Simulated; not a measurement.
A relaxation computed with an electronic-structure code, from input to last step.

```yaml
crystal:
  lattice:
    - [5.4844562407, 0.0, 0.0]
    - [0.0, 4.5849772405, 0.0]
    - [0.0, 0.0, 5.7031223476]
  atoms:
    - { symbol: Sr, position: [0.25, 0.3333333333, 0.125] }
    - { symbol: Sr, position: [0.75, 0.6666666667, 0.125] }
    - { symbol: P, position: [0.25, 0.3333333333, 0.5954814485] }
    - { symbol: P, position: [0.75, 0.6666666667, 0.5954814485] }
basis:
  ecutwfc: 420
kpoints:
  mp_grid: { grid: [4, 4, 4] }
hamiltonian:
  xc: pbe
scf:
  occupations: { method: gaussian, width: 0.1 }
  lower_state_search: "off"
output:
  forces: true
  stress: true
  eigenvalues: true
relax:
  adjacent_minimum: "off"
  f_tol: 0.04
  max_steps: 70
  cell: { stress_tol: 0.4 }
```

```bash
dft run input.yaml --threads 1 --pin off --max-ram 2560MiB --backend cpu --events-out ev --progress --plain --runs-dir out
```

All numbers below come from an electronic-structure code, DFT PBE, scalar-relativistic, plane waves, PAW.

Of 15 frames 10 are shown, positions in Å and forces in eV/Å; the SCF threshold varies from step to step. Steps run on the plane waves of an earlier cell, with a Pulay correction in the pressure. The basis is chosen afresh for the last frame, the zero of the energies, and at times for earlier ones too; energy and pressure step there, also at an unchanged geometry.

```xyz
4
Lattice="5.4845 0.0000 0.0000 0.0000 4.5850 0.0000 0.0000 0.0000 5.7031" Properties=species:S:1:pos:R:3:forces:R:3 pbc="T T T" step=1 free_energy_over_end_meV_per_atom=1420.80 pressure_GPa=1.84
Sr    1.3711    1.5283    0.7129    0.0000   -1.2931   -1.3451
Sr    4.1133    3.0567    0.7129    0.0000    1.2931   -1.3451
P     1.3711    1.5283    3.3961    0.0000    0.8880    1.3451
P     4.1133    3.0567    3.3961    0.0000   -0.8880    1.3451
4
Lattice="5.4506 0.0000 0.0000 0.0000 4.6368 0.0000 0.0000 0.0000 5.6942" Properties=species:S:1:pos:R:3:forces:R:3 pbc="T T T" step=3 free_energy_over_end_meV_per_atom=1043.56 pressure_GPa=-1.15
Sr    1.3626    1.2449    0.6071    0.0000   -0.5220    0.2099
Sr    4.0879    3.3918    0.6071    0.0000    0.5220    0.2099
P     1.3626    1.8590    3.4954    0.0000    0.9181   -0.2100
P     4.0879    2.7777    3.4954    0.0000   -0.9181   -0.2100
4
Lattice="5.3653 0.0000 0.0000 0.0000 4.7367 0.0000 0.0000 0.0000 5.5825" Properties=species:S:1:pos:R:3:forces:R:3 pbc="T T T" step=4 free_energy_over_end_meV_per_atom=909.84 pressure_GPa=-1.69
Sr    1.3413    1.1822    0.5926    0.0000   -0.0711    0.1968
Sr    4.0240    3.5545    0.5926    0.0000    0.0711    0.1968
P     1.3413    2.1006    3.4294    0.0000    0.5561   -0.1968
P     4.0240    2.6361    3.4294    0.0000   -0.5561   -0.1968
4
Lattice="5.1389 0.0000 0.0000 0.0000 4.9666 0.0000 0.0000 0.0000 5.1723" Properties=species:S:1:pos:R:3:forces:R:3 pbc="T T T" step=6 free_energy_over_end_meV_per_atom=616.83 pressure_GPa=-2.16
Sr    1.2847    1.2404    0.5599    0.0000   -0.0276    0.0631
Sr    3.8542    3.7262    0.5599    0.0000    0.0276    0.0631
P     1.2847    2.6239    3.1667    0.0000    1.1954   -0.0631
P     3.8542    2.3427    3.1667    0.0000   -1.1954   -0.0631
4
Lattice="5.0084 0.0000 0.0000 0.0000 5.0795 0.0000 0.0000 0.0000 4.9881" Properties=species:S:1:pos:R:3:forces:R:3 pbc="T T T" step=7 free_energy_over_end_meV_per_atom=386.84 pressure_GPa=-3.21
Sr    1.2521    1.2539    0.5396    0.0000    0.0566    0.0490
Sr    3.7563    3.8256    0.5396    0.0000   -0.0566    0.0490
P     1.2521    2.9052    3.0543    0.0000    1.0623   -0.0490
P     3.7563    2.1744    3.0543    0.0000   -1.0623   -0.0490
4
Lattice="4.8979 0.0000 0.0000 0.0000 5.1815 0.0000 0.0000 0.0000 4.4927" Properties=species:S:1:pos:R:3:forces:R:3 pbc="T T T" step=9 free_energy_over_end_meV_per_atom=160.68 pressure_GPa=-1.92
Sr    1.2245    1.2461    0.4896    0.0000    0.0246    0.0307
Sr    3.6734    3.9354    0.4896    0.0000   -0.0246    0.0307
P     1.2245    3.2052    2.7473    0.0000    0.2012   -0.0307
P     3.6734    1.9763    2.7473    0.0000   -0.2012   -0.0307
4
Lattice="4.9311 0.0000 0.0000 0.0000 5.1940 0.0000 0.0000 0.0000 4.2147" Properties=species:S:1:pos:R:3:forces:R:3 pbc="T T T" step=10 free_energy_over_end_meV_per_atom=96.48 pressure_GPa=-0.49
Sr    1.2328    1.2255    0.4636    0.0000   -0.1062    0.0070
Sr    3.6983    3.9685    0.4636    0.0000    0.1062    0.0070
P     1.2328    3.2876    2.5730    0.0000    0.4031   -0.0070
P     3.6983    1.9064    2.5730    0.0000   -0.4031   -0.0070
4
Lattice="5.1836 0.0000 0.0000 0.0000 4.9795 0.0000 0.0000 0.0000 3.9289" Properties=species:S:1:pos:R:3:forces:R:3 pbc="T T T" step=12 free_energy_over_end_meV_per_atom=37.66 pressure_GPa=0.93
Sr    1.2959    1.1583    0.4366    0.0000   -0.0314   -0.0230
Sr    3.8877    3.8212    0.4366    0.0000    0.0314   -0.0230
P     1.2959    3.4703    2.3941    0.0000    0.3498    0.0230
P     3.8877    1.5092    2.3941    0.0000   -0.3498    0.0230
4
Lattice="5.3353 0.0000 0.0000 0.0000 4.8217 0.0000 0.0000 0.0000 3.9525" Properties=species:S:1:pos:R:3:forces:R:3 pbc="T T T" step=13 free_energy_over_end_meV_per_atom=16.45 pressure_GPa=0.72
Sr    1.3338    1.1481    0.4365    0.0000    0.2688   -0.0048
Sr    4.0014    3.6736    0.4365    0.0000   -0.2688   -0.0048
P     1.3338    3.5676    2.4112    0.0000   -0.0271    0.0048
P     4.0014    1.2541    2.4112    0.0000    0.0271    0.0048
4
Lattice="5.0768 0.0000 0.0000 0.0000 4.9524 0.0000 0.0000 0.0000 4.0435" Properties=species:S:1:pos:R:3:forces:R:3 pbc="T T T" step=15 free_energy_over_end_meV_per_atom=0.00 pressure_GPa=-0.03
Sr    1.2692    1.2382    0.4456    0.0000   -0.0024    0.0008
Sr    3.8076    3.7142    0.4456    0.0000    0.0024    0.0008
P     1.2692    3.7132    2.4677    0.0000    0.0033   -0.0008
P     3.8076    1.2391    2.4677    0.0000   -0.0033   -0.0008
```

The start is a random arrangement. At the end the space group is Cmmm (tolerance 0.05 Å).

It took 110 s on 1 thread of Arm Neoverse V2 (shared host), peak memory 0.36 GiB.

The k mesh is coarse.